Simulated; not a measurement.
Data:

MoP (WC type, space group P-6m2)

```
CELL_PARAMETERS angstrom
      6.41255     0.00000     0.00000
     -1.60314     2.77671     0.00000
      0.00000     0.00000     3.17380
ATOMIC_POSITIONS crystal
  Mo 0.00000 0.00000 0.00000
  Mo 0.50000 0.00000 0.00000
  P  0.33333 0.33333 0.50000
  P  0.83333 0.33333 0.50000
```

In each cell atom 2 (Mo, nearest neighbour P at 2.438 Å; its periodic images, 3.2 Å or more away, move with it) moves by s·(0.707, 0.707, 0.000) (along Cartesian [110]), the rest being held.

Method: PBEsol (plane waves to 420 eV, PAW, scalar-relativistic). k mesh 13×13×12 (Γ-centred), Fermi-Dirac smearing 0.05 eV. The energy includes the smearing's −TS. With partly filled bands, energies and forces of such displacements shift with the k mesh and the smearing. MoP is run without spin polarisation. MoP was relaxed with its symmetry unable to fall. ΔE is measured from the undisplaced structure.

The scan covers s from -0.240 to 0.240 Å in 11 points.

Task: Is the energy the same for displacements of ±0.240 Å, and if not, which side lies higher?

Result: Not even: the positive side lies higher at ±0.240 Å. With its periodic images moving along, the atom's site symmetry in this cell is mm2.

Task: What is the force constant k = d²E/ds² of this move at s = 0?

Result: 16.9 eV/Å².

(A displaced cell: forces are minus the slopes of the energy, force constants its curvatures, and phonons follow from these.)
